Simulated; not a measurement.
CsF:
```
CsF
1.0
    0.00000     2.90566     2.90566
    2.90566     0.00000     2.90566
    2.90566     2.90566     0.00000
Cs F
1 1
Direct
  0.00000   0.00000   0.00000
  0.50000   0.50000   0.50000
```

Tensor components refer to the Cartesian frame of this cell.

Give the high-frequency dielectric tensor and the Born effective charge tensors of the independent atoms from DFPT, LDA (plane waves, PAW).


ε∞:
```
2.53  0.00  0.00
0.00  2.53  0.00
0.00  0.00  2.53
```
Z* of atom 1 (Cs), rows: field, columns: displacement, in e:
```
1.36  0.00  0.00
0.00  1.36  0.00
0.00  0.00  1.36
```
Z* of atom 2 (F), rows: field, columns: displacement, in e:
```
-1.36   0.00   0.00
 0.00  -1.36   0.00
 0.00   0.00  -1.36
```

Space group Fm-3m (rock salt). The cell was relaxed with LDA under the symmetry of its start. Scalar-relativistic: spin–orbit coupling is off unless named, which matters more the heavier the elements.

Potentials: the later of the program's two PAW sets.
